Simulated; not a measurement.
## RbBr and its competing phases

All numbers below come from DFT PBE, scalar-relativistic, plane waves, PAW. All cells share a 420 eV cutoff and Γ-centred k meshes spaced at most about 0.3 Å⁻¹ (2π included). No spin polarisation.

Energies over the elements count from the elements' standard structures at the same level, with no fitted energy shifts. The references include crystalline Br.

Temperature and zero-point effects are left out. The reference form of Br is held partly by dispersion forces, which this level lacks.

The competitors are the elements and 2 reference phases of this chemical system (from databases or known types: RbBr, RbBr3), relaxed at the same level; other known phases may be missing.

The candidate was reached from: close-packed metal layers stacked A, repeated with a shift to B.

```cif
data_structure
_symmetry_space_group_name_H-M 'R3m:H'
_symmetry_Int_Tables_number 160
_cell_length_a 5.4974
_cell_length_b 5.4974
_cell_length_c 13.5375
_cell_angle_alpha 90.000
_cell_angle_beta 90.000
_cell_angle_gamma 120.000
_cell_volume 354.32
loop_
_atom_site_label
_atom_site_type_symbol
_atom_site_symmetry_multiplicity
_atom_site_Wyckoff_symbol
_atom_site_fract_x
_atom_site_fract_y
_atom_site_fract_z
_atom_site_occupancy
Rb1 Rb 3 a 0.66667 0.33333 0.33312 1
Br1 Br 3 a 0.00000 0.00000 0.24897 1
```

**Question.** Is it stable, and against what?

**Answer.** Not the lowest form: another structure of the same formula lies lower. Its formation energy is -1.676 eV/atom. The lowest competing phase at this composition is this:

```json
{"phase": "RbBr", "space group": "Fm-3m (No. 225)", "source": "textbook type", "share of atoms": "1.0000", "ΔE_f (eV/atom)": "-1.770"}
```

The candidate lies 94 meV/atom above this phase (93 meV/atom from unrounded values). The candidate matches no cell in the subsets of the Crystallography Open Database and the Materials Project at hand. It is metastable at best. Checks: no imaginary mode on a 2×2×2 q mesh.
